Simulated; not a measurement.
Calculated coordination and 95Mo quadrupole coupling for SiMo3 under strain

Cell: a COD entry, relaxed with PBE at fixed cell and then changed (z compressed by 1 %, ions relaxed).

```cif
data_structure
_symmetry_space_group_name_H-M 'P 1'
_symmetry_Int_Tables_number 1
_cell_length_a 4.8930
_cell_length_b 4.8930
_cell_length_c 4.8441
_cell_angle_alpha 90.000
_cell_angle_beta 90.000
_cell_angle_gamma 90.000
_cell_volume 115.97
loop_
_atom_site_label
_atom_site_type_symbol
_atom_site_fract_x
_atom_site_fract_y
_atom_site_fract_z
_atom_site_occupancy
Si1 Si 0.00000 0.00000 0.00000 1
Si2 Si 0.50000 0.50000 0.50000 1
Mo3 Mo 0.25000 0.00000 0.50000 1
Mo4 Mo 0.50000 0.75000 0.00000 1
Mo5 Mo 0.75000 0.00000 0.50000 1
Mo6 Mo 0.50000 0.25000 0.00000 1
Mo7 Mo 0.00000 0.50000 0.75000 1
Mo8 Mo 0.00000 0.50000 0.25000 1
```

Sites (sets of like atoms) are named by element and the number of their first atom in this list.

All values are calculated (DFT, PBE, plane waves and PAW, scalar-relativistic, 420 eV cutoff, Γ-centred 10×10×10 k-points, Fermi–Dirac smearing 0.05 eV), not measured.

Q(95Mo) = -22.00 mb.

(1) Rank these Mo sites by |C_Q|, smallest first.
A. Mo7: 10 Mo at 2.42–2.99 Å, 4 Si at 2.73 Å
B. Mo3: 10 Mo at 2.45–2.99 Å, 4 Si at 2.71–2.74 Å

## Answers

(1) B (2.19 MHz, η = 0.22), A (2.48 MHz, η = 0.00).

An axis of threefold or higher order runs through Mo7, so V_zz lies along it and η is zero.

The run finds no gap above 0.1 eV (a metal, or nearly one), so the gradients can move by 10 % or more with the k-mesh. Without spin–orbit coupling (the program notes it for Mo) the gradients can shift by some per cent, and by up to a factor of two, as the program warns.

Run time: the run behind this (8 atoms in its input) took 59 s on one thread of Intel Xeon 6975P-C (Granite Rapids), with a peak memory of 0.95 GiB. Launch command: `dft run input.yaml --threads 1 --pin off --max-ram 3072MiB --backend cpu --events-out ev --progress --plain --runs-dir out`. The host was shared, so the time is rough. The program was a development build.
